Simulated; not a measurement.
Data:

LiBr:
```
LiBr
1.0
    0.00000     2.70550     2.70550
    2.70550     0.00000     2.70550
    2.70550     2.70550     0.00000
Li Br
1 1
Direct
  0.00000   0.00000   0.00000
  0.50000   0.50000   0.50000
```

This is the PBEsol-relaxed structure.

All from PBEsol in a plane-wave PAW code, unless another level is named. Estimate the Born charges (a third of the trace).

Li +1.22, Br -1.22 e.

Give the electronic dielectric constant ε∞ (DFPT).

3.56.

Space group Fm-3m (rock salt). The PBEsol relaxation kept the symmetry of its start. Scalar-relativistic: spin–orbit coupling is off unless named, which matters more the heavier the elements.

Potentials: the later of the program's two PAW sets.
